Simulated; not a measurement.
Data:

OsN₃:
```
CELL_PARAMETERS angstrom
      3.78833     0.00000     0.00000
      0.00000     3.78833     0.00000
      0.00000     0.00000     3.78833
ATOMIC_POSITIONS crystal
  Os 0.00000 0.00000 0.00000
  N  0.00000 0.50000 0.00000
  N  0.50000 0.00000 0.00000
  N  0.00000 0.00000 0.50000
```

This is the PBEsol-relaxed structure.

### Question
All from PBEsol (plane waves, PAW), unless another level is named. Give the electronic character.

### Answer
metallic (no gap).

### Question
And the density of states at the Fermi level?

### Answer
0.65 states/eV per atom (mean over ±0.08 eV).

### Question
What about the formation energy from the elements (no fitted shifts)?

### Answer
1.29 eV/atom.

Space group Pm-3m (ReO3 type). The start of the workflow was typed in or built on a structure type; neither database checked (COD, Materials Project) lists it. Its standing as an ambient phase is unchecked. The cell was relaxed with PBEsol under the symmetry of its start; whether a distortion lowers the energy is not shown. The workflow began spin-polarised and lost its moments. The cell computed holds one magnetic atom, so no antiferromagnetic order was within reach. Its formation energy is positive at this level, so the cell may be metastable or incomplete. The references are the lowest solids computed at this level, not always the standard phases (solids in place of the gases). Spin–orbit coupling is left out wherever it is not named.

Potentials: the later of the program's two PAW sets.
